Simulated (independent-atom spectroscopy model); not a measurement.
**Angle-resolved photoemission from 0.55 nm W on Al₂O₃**

Model calculation of the angle-resolved photoelectron peak ratio of a uniform film on a substrate, with effective attenuation lengths from TPP-2M inelastic mean free paths (nominal band gaps) corrected for elastic scattering by the single-scattering albedo, Dirac-Hartree-Slater cross sections, magic-angle geometry in the dipole approximation. Angles are from the surface normal. Film W (17.84 g/cm³) on Al₂O₃ (3.95 g/cm³), photon energy 1253.6 eV, peaks W 4d5/2 (film) and O 1s (substrate).

Attenuation lengths: 1.13 nm for the film peak in the film, 0.892 nm for the substrate peak in the film and 1.62 nm in the substrate.

The ratio is R = R∞·[1 − exp(−d/(L_f cos θ))]/exp(−d/(L_s cos θ)), with L_f and L_s the first two lengths and R∞ = 1.649 the ratio of the bulk signals, which holds the third.

```
emission angle (°)  film/substrate ratio
                 0                  1.18
                10                  1.20
                20                  1.28
                30                  1.44
                40                  1.73
                45                  1.96
                50                  2.28
                55                  2.76
```
